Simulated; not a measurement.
In LDA (plane waves, PAW), SiB2Mo5 in the tetragonal phase (I4/mcm; Mo on 16l, Mo on 4c, B on 8h, Si on 4a) relaxes to a = 5.965 Å, c = 10.959 Å. Against the elements it lies at -0.45 eV/atom, with no fitted shifts.

Electronic character: metallic (no gap).

The bulk modulus is 298 GPa.

The workflow started from an entry of the Crystallography Open Database (COD). Its standing as an ambient phase is unchecked. The LDA relaxation kept the symmetry of its start; whether a distortion lowers the energy is not shown. The run is not spin-polarised. The references are the lowest solids computed at this level, not always the standard phases. Scalar-relativistic: spin–orbit coupling is off unless named, which matters more the heavier the elements.

Potentials: the later of the program's two PAW sets.
